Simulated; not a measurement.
How far is this SnSe₄ from the hull?

The calculation used DFT PBE, scalar-relativistic, plane waves, PAW. Settings: cutoff 420 eV, Γ-centred meshes spaced at most about 0.3 Å⁻¹, and about 0.25 Å⁻¹ or finer for metals (2π included), Gaussian smearing. No spin polarisation.

Energies over the elements count from the elements' standard structures at the same level, with no fitted energy shifts. The references include grey tin.

All energies are static (0 K, no zero-point motion). No dispersion correction is applied, so the spacing and binding between layers, chains or molecules are poorly described (SnSe2 P-3m1). Se stands nearly free of neighbours here, and without spin polarisation the energy of such atoms comes out too high. The reference form of Se is held partly by dispersion forces, which this level lacks.

The competitors are the elements and 3 reference phases of this chemical system (from databases or known types: Sn3Se, SnSe, SnSe2), relaxed at the same level; other known phases may be missing.

The candidate was reached from: Ni4N type (Pm-3m).

```cif
data_structure
_symmetry_space_group_name_H-M 'Pm-3m'
_symmetry_Int_Tables_number 221
_cell_length_a 5.2569
_cell_length_b 5.2569
_cell_length_c 5.2569
_cell_angle_alpha 90.000
_cell_angle_beta 90.000
_cell_angle_gamma 90.000
_cell_volume 145.27
loop_
_atom_site_label
_atom_site_type_symbol
_atom_site_symmetry_multiplicity
_atom_site_Wyckoff_symbol
_atom_site_fract_x
_atom_site_fract_y
_atom_site_fract_z
_atom_site_occupancy
Sn1 Sn 1 b 0.50000 0.50000 0.50000 1
Se1 Se 1 a 0.00000 0.00000 0.00000 1
Se2 Se 3 c 0.50000 0.50000 0.00000 1
```

Q: Into what would it decompose?

A: Its formation energy is 0.687 eV/atom. The lowest competing mixture at this composition is this:

| phase | space group | source | share of atoms | ΔE_f (eV/atom) |
| --- | --- | --- | --- | --- |
| Se | - | element | 0.4000 | 0.000 |
| SnSe2 | P-3m1 (No. 164) | COD | 0.6000 | -0.342 |

The mixture lies at -0.205 eV/atom, and the candidate lies 0.89 eV/atom above it. The candidate matches no cell in the subsets of the Crystallography Open Database and the Materials Project at hand. A phase this far over the hull is unlikely to be made.
